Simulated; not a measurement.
Al:
```cif
data_Al24
_chemical_formula_sum 'Al24'
_space_group_name_H-M_alt 'Fd-3m :1'
_space_group_IT_number 227
_space_group_name_Hall 'F 4d 2 3 -1d'
_cell_length_a 7.42969
_cell_length_b 7.42969
_cell_length_c 7.42969
_cell_angle_alpha 90.000
_cell_angle_beta 90.000
_cell_angle_gamma 90.000
loop_
_atom_site_label
_atom_site_type_symbol
_atom_site_symmetry_multiplicity
_atom_site_Wyckoff_symbol
_atom_site_fract_x
_atom_site_fract_y
_atom_site_fract_z
_atom_site_occupancy
Al1 Al 8 a 0.00000 0.00000 0.00000 1
Al2 Al 16 d 0.62500 0.62500 0.62500 1
```
(The calculation used a cell of 6 atoms; values per cell refer to that cell.)

Relaxed with PBEsol.

Question: Decompose the optical modes at the zone centre into irreducible representations, and say which are infrared and Raman allowed.

Answer: Point group m-3m: Γ_opt = A2u + Eu + 2T1u + T2g + T2u. Infrared: T1u. Raman: T2g.

Question: Assign frequencies (DFPT, plane-wave PAW PBEsol).

Answer: T2u 69i, T1u 132, T2g 141, Eu 257, T1u 356, A2u 500 cm⁻¹.

The start of the workflow was typed in or built on a structure type; neither database checked (COD, Materials Project) lists it. It is not the phase usual at ambient conditions (space group No. 225). The PBEsol relaxation kept the symmetry of its start. At this level the phase is dynamically unstable (imaginary phonons). As this level gives no gap, phonon frequencies hold no LO–TO term and depend on the k-mesh and smearing (Fermi–Dirac, 0.1 eV here).

Potentials: the earlier of the program's two PAW sets. The files were generated under PBE; for other functionals the program regenerates the frozen cores, and for LDA and PBEsol the local potential too.
